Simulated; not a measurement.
**Data sheet: GaSb (DFT)**

GaSb:
```
GaSb
1.0
    4.31284     0.00000     0.00000
   -2.15642     3.73503     0.00000
    0.00000     0.00000    14.15461
Ga Sb
4 4
Direct
  0.66667   0.33333   0.99977
  0.00000   0.00000   0.25049
  0.33333   0.66667   0.49977
  0.00000   0.00000   0.75049
  0.66667   0.33333   0.18776
  0.00000   0.00000   0.43698
  0.33333   0.66667   0.68776
  0.00000   0.00000   0.93698
```

Space group P6_3mc (No. 186); conventional cell a = 4.3128 Å, b = 4.3128 Å, c = 14.1546 Å, α = 90.00°, β = 90.00°, γ = 120.00°.

Method: the unnamed program at the PBEsol level (PAW). The cell and atoms are relaxed at this level. Other levels are named where they apply.

**Cell and energy**

| Item | Value |
|---|---|
| Volume per atom | 28.50 Å³ |
| Density | 5.58 g/cm³ |
| Formation energy from the elements (no fitted shifts) | -0.12 eV/atom |

**Electronic structure**

| Property | Value |
|---|---|
| Electronic character | no gap, with almost no states at the Fermi level (zero-gap or semimetallic) |
| Density of states at the Fermi level | 0.00 states/eV per atom (mean over ±0.08 eV) |
| HSE06 gap on the PBEsol cell | 0.87 eV (a hybrid on a coarse mesh can open a false gap in a semimetal) |
| Gap with spin–orbit coupling | none (metallic) |

**Mechanics**

| Quantity | Result |
|---|---|
| Bulk modulus (Birch–Murnaghan fit) | 51.5 GPa |
| Pressure derivative B′ | 4.8 |

**Phonons**

| Property | Result |
|---|---|
| Highest zone-centre frequency | 220 cm^-1 |
| Zone-centre stability | no imaginary mode at Γ |

The start of the workflow was typed in or built on a structure type; the Crystallography Open Database copy checked does not list it. It is not the phase usual at ambient conditions (space group No. 216). The PBEsol relaxation kept the symmetry of its start. As this level gives no gap, phonon frequencies hold no LO–TO term and depend on the k-mesh and smearing (Fermi–Dirac, 0.1 eV here). The references are the lowest solids computed at this level, not always the standard phases. Spin–orbit coupling is left out wherever it is not named.

Potentials: the earlier of the program's two PAW sets. The files were generated under PBE; for other functionals the program regenerates the frozen cores, and for LDA and PBEsol the local potential too.
